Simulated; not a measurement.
## C as a free-standing sheet: computed properties

C:
```
CELL_PARAMETERS angstrom
      3.74932     0.00000     0.00000
      0.00000     4.49184     0.00000
      0.00000     0.00000    26.00000
ATOMIC_POSITIONS crystal
  C  0.30615 0.16128 0.50000
  C  0.69385 0.16128 0.50000
  C  0.30615 0.83872 0.50000
  C  0.69385 0.83872 0.50000
  C  0.00000 0.33943 0.50000
  C  0.00000 0.66057 0.50000
```
The layer is periodic in x and y and isolated along z.

Method: DFT-r²SCAN+D4 with PAW potentials. Lattice and atoms are relaxed at this level; other levels are named.

**Structure**

```
Item                                                      Value
-------------------------------------  ------------------------
In-plane lattice                       a = 3.749 Å, b = 4.492 Å
Distance between the outermost nuclei                    0.00 Å
```

**Electronic structure**

```
Property                Result
--------------------  --------
Electronic character  metallic
Work function          4.33 eV
```

Space group Pmmm (biphenylene network-type). The layer was typed in or built on a layer type; whether it exists free-standing was not checked. It is flat by the symmetry kept. The cell was relaxed with r²SCAN+D4 under the symmetry of its start; its stability against distortions is not shown here.

Potentials: the later of the program's two PAW sets.
